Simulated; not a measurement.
This cell of PbI2 (CdI2 type) is off equilibrium:

```yaml
crystal:
  lattice:
    - [4.75842, 0.00000, 0.00000]
    - [-2.37921, 4.12091, 0.00000]
    - [0.00000, 0.00000, 6.47766]
  atoms:
    - { symbol: Pb, position: [0.00000, 0.00000, 0.00000] }
    - { symbol: I, position: [0.33333, 0.66667, 0.26672] }
    - { symbol: I, position: [0.66667, 0.33333, 0.73328] }
```

Computed with r2SCAN+rVV10 (plane waves to 500 eV, PAW, scalar-relativistic). k mesh 8×8×5 (Γ-centred), Fermi-Dirac smearing 0.05 eV. The energy includes the smearing's −TS. Stress and pressure are positive under compression. As the atoms are clamped, bonds stretch with the cell, which overstates energies and stresses. PbI2 was relaxed with its symmetry unable to fall. Spin-orbit coupling is left out, though I and Pb are heavy.

Q: Give the stress tensor in GPa and the pressure.

A: 
```
  -0.51     0.00     0.00
   0.00    -0.51     0.00
   0.00     0.00     0.91
```
The pressure, a third of the trace, is -0.04 GPa.

Q: It is the relaxed cell deformed to V/V₀ = 1.000, (c/a)/(c/a)₀ = 0.880, c along z, fractional positions held. What is its energy relative to the relaxed cell?

A: 17.2 meV/atom.

(Under strain, the slope of the energy per volume gives the stress and its curvature an elastic modulus.)
